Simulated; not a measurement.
## PtSe2: Electric field gradients

The cell is a computed structure from the Materials Project (it need not be an observed phase).

```cif
data_structure
_symmetry_space_group_name_H-M 'P 1'
_symmetry_Int_Tables_number 1
_cell_length_a 3.7173
_cell_length_b 3.7173
_cell_length_c 5.8201
_cell_angle_alpha 90.000
_cell_angle_beta 90.000
_cell_angle_gamma 120.000
_cell_volume 69.65
loop_
_atom_site_label
_atom_site_type_symbol
_atom_site_fract_x
_atom_site_fract_y
_atom_site_fract_z
_atom_site_occupancy
Pt1 Pt 0.00000 0.00000 0.00000 1
Se2 Se 0.66667 0.33333 0.77461 1
Se3 Se 0.33333 0.66667 0.22539 1
```

Atom numbers follow the list; atoms alike are taken as one site, whose name carries the number of the first.

Computed with an electronic-structure code: DFT, PBE, plane waves and PAW, scalar-relativistic, 420 eV cutoff, Γ-centred 9×9×5 k-points, Fermi–Dirac smearing 0.02 eV.

V_zz is the principal component of the electric field gradient with the largest magnitude, η = (V_xx − V_yy)/V_zz and C_Q = eQV_zz/h.

(1) Which values are expected at the nuclei?

Results:

(1) 

```json
{"site": "Pt", "atoms (order as listed)": "1", "first shell": "6 Se at 2.52 Å", "V_zz (10²¹ V/m²)": "8.37", "η": "0.00", "C_Q (MHz)": "–"}
{"site": "Se", "atoms (order as listed)": "2, 3", "first shell": "3 Pt at 2.52 Å", "V_zz (10²¹ V/m²)": "-8.07", "η": "0.00", "C_Q (MHz)": "–"}
```

An axis of threefold or higher order runs through Pt and Se, so V_zz lies along it and η is zero.

Pt, Se have no stable isotope with a ground-state quadrupole moment in the table, so no C_Q is given.

Spin–orbit coupling is left out, which by the program's warning shifts gradients at and beside heavy atoms such as Pt by some per cent, and by up to a factor of two.

The run took 9.3 s of wall time (6.2 s of CPU time) and 0.59 GiB at its peak, on 1 thread of Intel Xeon Platinum 8488C (Sapphire Rapids) (x86_64; 16 cores open to the job, memory cap 3.0 GiB, no GPU), a shared host with a load of 0.5 a core.
